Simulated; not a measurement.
An input:

Input:
```yaml
crystal:
  lattice:
    - [0.0, 3.0014980387, 3.0014980387]
    - [3.0014980387, 0.0, 3.0014980387]
    - [3.0014980387, 3.0014980387, 0.0]
  atoms:
    - { symbol: Au, position: [0.0, 0.0, 0.0] }
    - { symbol: Al, position: [0.25, 0.25, 0.25] }
    - { symbol: Al, position: [0.75, 0.75, 0.75] }
kpoints:
  mp_grid: { grid: [12, 12, 12] }
  band_path:
    path:
      - [[0.0, 0.0, 0.0], [0.5, 0.0, 0.5], [0.625, 0.25, 0.625]]  # Γ-X-U
      - [[0.375, 0.375, 0.75], [0.0, 0.0, 0.0], [0.5, 0.5, 0.5], [0.5, 0.25, 0.75], [0.5, 0.0, 0.5]]  # K-Γ-L-W-X
    npoints: 18
basis: { xc_grid: 2 }
hamiltonian:
  xc: pbesol
  pseudopotentials: { kind: paw }
scf:
  n_extra_bands: 8
  convergence: { dr2_threshold: 0.0000000001 }
  occupations: { method: gaussian, width: 0.1 }
checkpoint: { write: metal.run }
output:
  forces: true
  stress: true
  eigenvalues: true
  cutoff_correction: 700 eV
  dos:
    e_range: [-15.0, 12.0]
    de: 0.05
    nscf_kmesh: { grid: [18, 18, 18] }
    projected: { site_lists: { cell: [Al, Au] } }
```

Task: How many symmetry operations and irreducible k-points will the run report?

Result: 48 operations, 72 of 1728 k-points.

Task: With a cutoff of 420 eV, how many plane waves at Γ?

Result: 1067.

It took about 20 core-seconds (a rough figure) on shared server cores.

Space group Fm-3m (fluorite or antifluorite type). Symmetry was held in the PBEsol relaxation; of distortions, only those at the zone centre were tested. Spin–orbit coupling is left out wherever it is not named.

Potentials: the later of the program's two PAW sets.

The program is a plane-wave DFT code.
